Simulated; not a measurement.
Ni3Ge (Cu3Au type, space group No. 221) is relaxed with DFT-r²SCAN with PAW potentials. What lattice parameters of the conventional cell result?

a = 3.534 Å.

Is it a metal or does it have a gap at this level?

No gap at this level.

Space group Pm-3m (Cu3Au type). The first step of the workflow began from a Materials Project structure, measured or hypothetical; the Crystallography Open Database copy checked does not list it. Its standing as an ambient phase is unchecked. The r²SCAN relaxation kept the symmetry of its start; whether a distortion lowers the energy is not shown. No spin polarisation was allowed. Spin–orbit coupling is left out wherever it is not named.

Potentials: the earlier of the program's two PAW sets.
